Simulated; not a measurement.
ZnF2 (space group Pbcn)

```yaml
crystal:
  lattice:
    - [4.59182, 0.00000, 0.00000]
    - [0.00000, 5.57647, 0.00000]
    - [0.00000, 0.00000, 5.06998]
  atoms:
    - { symbol: Zn, position: [0.50000, 0.66254, 0.75000] }
    - { symbol: Zn, position: [0.50000, 0.33746, 0.25000] }
    - { symbol: Zn, position: [0.00000, 0.83746, 0.25000] }
    - { symbol: Zn, position: [0.00000, 0.16254, 0.75000] }
    - { symbol: F, position: [0.73290, 0.61040, 0.07966] }
    - { symbol: F, position: [0.26710, 0.38960, 0.92034] }
    - { symbol: F, position: [0.76710, 0.88960, 0.57966] }
    - { symbol: F, position: [0.23290, 0.11040, 0.42034] }
    - { symbol: F, position: [0.23290, 0.88960, 0.92034] }
    - { symbol: F, position: [0.76710, 0.11040, 0.07966] }
    - { symbol: F, position: [0.26710, 0.61040, 0.42034] }
    - { symbol: F, position: [0.73290, 0.38960, 0.57966] }
```

The slice is a (010) plane (indices of the conventional cell) through the point (0.733, 0.390, 0.580) (fractional), spanned by u = [100] and v = [001] in vectors of this cell: u (4.59 Å) and v (5.07 Å, at 90° to u). It covers one period; positions are fractions (u, v).

These are LDA (plane waves to 420 eV, PAW, scalar-relativistic) values and carry that method's errors. k mesh 6×5×5. Near the nuclei the fields are pseudised (PAW); where an atom keeps semicore shells as valence, they peak there. This structure of ZnF2 comes from the Materials Project and wasn't matched to a measured cell, so whether it has been observed is unchecked; the measured ambient cells at hand have space group No. 136. ZnF2 was relaxed with its symmetry unable to fall.

**Question.** Predict the map of the valence electron density on the slice.

**Answer.** 
```
|9987543211111112222345789|
|8876532211112222222345678|
|7765432111122222233344567|
|6554321111122233334444555|
|4443221111122333445555444|
|3332110001122334456665544|
|3221100001122334567776554|
|3221000000112345678997654|
|3211000000112345679998654|
|3221000000112345679998654|
|3221100000112334578887654|
|3221100001223334566766543|
|3222110012233444455555443|
|3222111122345555444444333|
|2221111123456666544433332|
|2221111234567887654332222|
|2211111235678998764322222|
|1111112345689998765322111|
|1111112345689998764322111|
|1111122335678988754322111|
|2222222334567777654322222|
|3332222234456666543222233|
|4443332233344554433223344|
|5554333222333333322233455|
|7765433222222222222234567|
|8876543222112221122345678|
|9987543221111111112345789|
|9987543211111111112345789|
```
Scale: ten equal steps from -1.85 (start of '0') to 1.26 (end of '9'), in the order '0123456789'. Values: log₁₀ of the valence density in e/Å³. The map has 25 points along u (one character each, u = 0 at the left) and 28 along v (v = 0 in the bottom row). The scale is logarithmic, as a density can span decades between atoms and voids.
